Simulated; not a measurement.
KF:
```
CELL_PARAMETERS angstrom
      3.22039     0.00000     0.00000
      0.00000     3.22039     0.00000
      0.00000     0.00000     3.22039
ATOMIC_POSITIONS crystal
  K  0.00000 0.00000 0.00000
  F  0.50000 0.50000 0.50000
```

Relaxed with HSE06. Special points in fractions of this cell's reciprocal vectors: Γ (0.000, 0.000, 0.000); X (0.000, 0.500, 0.000); M (0.500, 0.500, 0.000); R (0.500, 0.500, 0.500).

**Question.** List the band energies nearest the valence-band maximum at these points for HSE06 (plane waves, PAW).

**Answer.** In eV from the valence-band maximum; about four levels below and three above (degenerate sets whole), none deeper than 8.9 eV; points with the same levels are listed once.

```
k              below                    above
-  -----------------  -----------------------
Γ  -0.04 -0.04 -0.04         8.60 10.60 10.60
X  -1.28 -0.17 -0.17        11.72 11.85 13.44
M   -0.63 -0.63 0.00  10.84 11.37 14.50 14.50
R  -1.11 -1.11 -1.11        13.00 13.00 13.00
```

Space group Pm-3m (CsCl type). The first step of the workflow began from a Materials Project structure, measured or hypothetical; the Crystallography Open Database copy checked does not list it. It is not the phase usual at ambient conditions (space group No. 225). The HSE06 relaxation kept the symmetry of its start; whether a distortion lowers the energy is not shown. The hybrid was solved on a coarse mesh, the path and, where they were found, the r²SCAN edge points; its band edges are the extreme levels among these.

Potentials: the later of the program's two PAW sets.
